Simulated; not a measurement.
# LaNi2: reading a single point

```yaml
crystal:
  lattice:
    - [0.00000, 3.78930, 3.78930]
    - [3.78930, 0.00000, 3.78930]
    - [3.78930, 3.78930, 0.00000]
  atoms:
    - { symbol: Ni, position: [0.62500, 0.62500, 0.62500] }
    - { symbol: Ni, position: [0.12500, 0.62500, 0.62500] }
    - { symbol: Ni, position: [0.62500, 0.62500, 0.12500] }
    - { symbol: Ni, position: [0.62500, 0.12500, 0.62500] }
    - { symbol: La, position: [0.00000, 0.00000, 0.00000] }
    - { symbol: La, position: [0.25000, 0.25000, 0.25000] }
```

Single point with r2SCAN, no spin polarisation. Cutoff 500 eV, PAW datasets, 8×8×8 Γ-centred k mesh, fermi-dirac filling (width 0.1 eV).

Task: Is there a gap?

Result: It is a metal, with about 3.4 states/eV a cell as the mean within 0.25 eV of the Fermi level, mostly Ni d (50 %), La d (24 %) and La s (13 %).

Task: Is it stable against the elements?

Result: -0.19 eV an atom against the elements' usual phases (free molecules for gases, crystals otherwise, with no correction for O₂ or N₂), so it is bound against them; other compounds may still compete. Relaxing would lower it.

Task: Is the cell too large or too small?

Result: The pressure is -9.3 GPa (compression positive), so with the atoms held at these fractions the cell would first shrink.

Task: Are the atoms at rest?

Result: The forces vanish by the symmetry of the sites.

Task: Which element gives electrons and which takes them?

Result: Bader charges in e: La +1.19, Ni -0.60. In the mean La gives up most and Ni takes most.

Origin: a known structure type with other elements, at an estimated volume, so it need not be a known compound. Caveats: no spin polarisation, so a magnetic state may lie lower; f levels without a U or exact exchange are poorly placed.

Run time: the run behind this (6 atoms in its input) needed 42 s on one thread (processor not recorded). The program was a development build.
